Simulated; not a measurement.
MoSe$_{2}$:
```cif
data_Mo2Se4
_chemical_formula_sum 'Mo2 Se4'
_space_group_name_H-M_alt 'P 1'
_space_group_IT_number 1
_cell_length_a 3.30775
_cell_length_b 3.30775
_cell_length_c 13.16815
_cell_angle_alpha 90.000
_cell_angle_beta 90.000
_cell_angle_gamma 120.000
loop_
_space_group_symop_operation_xyz
  'x, y, z'
loop_
_atom_site_label
_atom_site_type_symbol
_atom_site_fract_x
_atom_site_fract_y
_atom_site_fract_z
_atom_site_occupancy
Mo1 Mo 0.33333 0.66667 0.25000 1
Mo2 Mo 0.66667 0.33333 0.75000 1
Se1 Se 0.33333 0.66667 0.62429 1
Se2 Se 0.66667 0.33333 0.12429 1
Se3 Se 0.66667 0.33333 0.37571 1
Se4 Se 0.33333 0.66667 0.87571 1
```

Relaxed with r²SCAN+D4.

**Question.** Tabulate the valence density and the electron localisation function along the shortest Mo–Se contact (2.53 Å), r²SCAN+D4 (plane waves, PAW).

**Answer.** 

```tsv
distance from Mo (Å)	density (e/Å³)	ELF
0.25	6.49	0.51
0.38	6.09	0.67
0.51	4.96	0.73
0.63	3.44	0.71
0.76	2.07	0.59
0.88	1.15	0.42
1.01	0.71	0.30
1.14	0.56	0.34
1.26	0.54	0.51
1.39	0.59	0.68
1.52	0.71	0.76
1.64	0.87	0.78
1.77	1.29	0.76
1.90	2.54	0.69
2.02	5.73	0.54
2.15	12.96	0.34
2.27	25.34	0.18
```

The density is the valence pseudo-density with augmentation charge, so density and ELF within about 1 Å of a nucleus are not all-electron values.

Space group P6_3/mmc. Symmetry was held in the r²SCAN+D4 relaxation; of distortions, only those at the zone centre were tested. No spin polarisation was allowed.

Potentials: the later of the program's two PAW sets.
